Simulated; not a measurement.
MgBr2 built on the fluorite prototype, relaxed with r2SCAN, was run in a plane-wave code under altered settings. All numbers are computed, without spin polarisation but where a row says otherwise.

```
CELL_PARAMETERS angstrom
0.00000 3.40130 3.40130
3.40130 0.00000 3.40130
3.40130 3.40130 0.00000
ATOMIC_POSITIONS crystal
Mg 0.00000 0.00000 0.00000
Br 0.25000 0.25000 0.25000
Br 0.75000 0.75000 0.75000
```

The base run's other keys:
```yaml
kpoints:
  mp_grid: { grid: [4, 4, 4] }
hamiltonian:
  xc: hse06
scf:
  occupations: { method: fixed }
  n_extra_bands: 4
```

It takes 11 iterations with 1471 plane waves at 420 eV and 8 k points, and leaves a mean stress of -0.24 GPa. The gap over this mesh is 2.839 eV. It ran on 4 threads of Arm Neoverse N1, on a shared host.

Outcomes, with energy and stress as changes against the base:
```tsv
setting	outcome	ΔF (meV/atom)	Δ mean stress (GPa)	gap on the mesh (eV)	iterations	wall time
PBE hybrid, exx coeff 0.35, omega 0.3 1/Å	converged	–	-0.2	3.006	14	12 s
PBE hybrid, exx coeff 1.0, omega 0.3 1/Å	converged	–	-2.0	5.604	18	14 s
hamiltonian.xc: lc_wpbe	converged	–	-0.8	7.722	13	15 s
basis.ecutwfc: 350	converged, warned	+3.1	0.0	2.838	11	7.9 s
```
A dash marks a value that wasn't obtained or can't be compared. Stress is positive in compression. The base took 11 s.

- PBE hybrid, exx coeff 0.35, omega 0.3 1/Å. That is 35 % exact exchange, screened with ω = 0.3 1/Å, against HSE06's 25 % screened at 0.208 1/Å. The mean stress moves by -0.2 GPa and the gap on the mesh by +0.167 eV (to 3.006). Totals of different functionals aren't comparable.
- PBE hybrid, exx coeff 1.0, omega 0.3 1/Å. That is 100 % exact exchange, screened with ω = 0.3 1/Å, against HSE06's 25 % screened at 0.208 1/Å. The mean stress moves by -2.0 GPa and the gap on the mesh by +2.765 eV (to 5.604). Totals of different functionals aren't comparable.
- hamiltonian.xc: lc_wpbe. The mean stress moves by -0.8 GPa and the gap on the mesh by +4.884 eV (to 7.722). It's another functional on the same cell, so totals aren't comparable.
- basis.ecutwfc: 350. 1211 plane waves in place of 1471. The free energy moves by +3.1 meV an atom, the mean stress by 0.0 GPa and the gap on the mesh by 0.000 eV (to 2.838). The basis is too small: these are errors of the cutoff. Warned: cutoff below recommended.

The runs are scalar-relativistic, without spin-orbit coupling.

The program warns that its thresholds are loose for a hybrid's stress.

The meshes of the hybrids are coarse, so their gaps aren't converged to the digits shown.
